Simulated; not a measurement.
EuGa2:
Space group P6/mmm (No. 191); a = 4.2661 Å, b = 4.2661 Å, c = 4.5240 Å, α = 90.00°, β = 90.00°, γ = 120.00°

```csv
atom,site,symmetry,x,y,z
Eu,1a,6/mmm,0.0000,0.0000,0.0000
Ga,2d,-6m2,0.3333,0.6667,0.5000
```
The run is spin-polarised.

Relaxed at zero pressure with plane-wave PAW r²SCAN.

The volume is raised by 3 % and shape and atoms relax at that volume. What pressure results, and how do the axes share the change?

-1.4 GPa; a 0.7 %, b 0.7 %, c 1.7 %; the energy rises by 3 meV/atom.

Give the new structure.


Space group P6/mmm (No. 191); a = b = 4.294 Å, c = 4.599 Å, α = β = 90.00°, γ = 120.00°

| atom | site | symmetry | x | y | z |
|---|---|---|---|---|---|
| Eu | 1a | 6/mmm | 0.0000 | 0.0000 | 0.0000 |
| Ga | 2d | -6m2 | 0.3333 | 0.6667 | 0.5000 |

The phase is kept; no other phase was compared at this pressure.

The workflow started from a Materials Project entry (that database holds measured and hypothetical structures alike); the Crystallography Open Database files this formula in space group No. 191, but the cells were not matched. Its standing as an ambient phase is unchecked. Symmetry was held in the r²SCAN relaxation; its stability against distortions is not shown here. Spin order of the final state: ferromagnetic, one of 4 collinear starts compared on coarse meshes. An antiferromagnetic order in a doubled cell, q = (1 1 0)/2, came out slightly lower there, close enough to be taken as a tie, so ferromagnetism is not shown to be the ground state. The 4f shell is in the valence, and the state reached may lie above the lowest one. Other orbital occupations within this spin state were not tried. No Hubbard U is applied. Axis ratios of metals converge slowly with the k-mesh, so a and c are less sure than the volume. Scalar-relativistic: spin–orbit coupling is off unless named, which matters more the heavier the elements.

Potentials: the later of the program's two PAW sets.
